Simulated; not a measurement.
Input and command of a plane-wave DFT calculation:

```yaml
crystal:
  lattice:
    - [0.0, 3.2145212748, 3.2145212748]
    - [3.2145212748, 0.0, 3.2145212748]
    - [3.2145212748, 3.2145212748, 0.0]
  atoms:
    - { symbol: Ta, position: [0.25, 0.25, 0.25] }
    - { symbol: Ta, position: [0.75, 0.75, 0.75] }
    - { symbol: Ta, position: [0.5, 0.5, 0.5] }
    - { symbol: Ru, position: [0.0, 0.0, 0.0] }
basis:
  ecutwfc: 500
kpoints:
  mp_grid: { grid: [14, 14, 14] }
hamiltonian:
  xc: r2scan
scf:
  occupations: { method: gaussian, width: 0.15 }
output:
  forces: true
  stress: true
  eigenvalues: true
```

```bash
dft run input.yaml --threads 1 --pin off --max-ram 2560MiB --backend cpu --events-out ev --progress --plain --runs-dir out
```

Processor: Intel(R) Xeon(R) Processor @ 2.50GHz (Skylake/Cascade Lake), 1 thread, on a host shared with other jobs.

Task: How long does it run, and how much memory does it take?

Result: About 45 s on 1 thread of Intel(R) Xeon(R) Processor @ 2.50GHz (Skylake/Cascade Lake), on a shared host, peak memory 0.71 GiB. It solves 33 bands at 104 k points (the mesh reduced by symmetry) with about 1687 plane waves, in 7 SCF iterations.
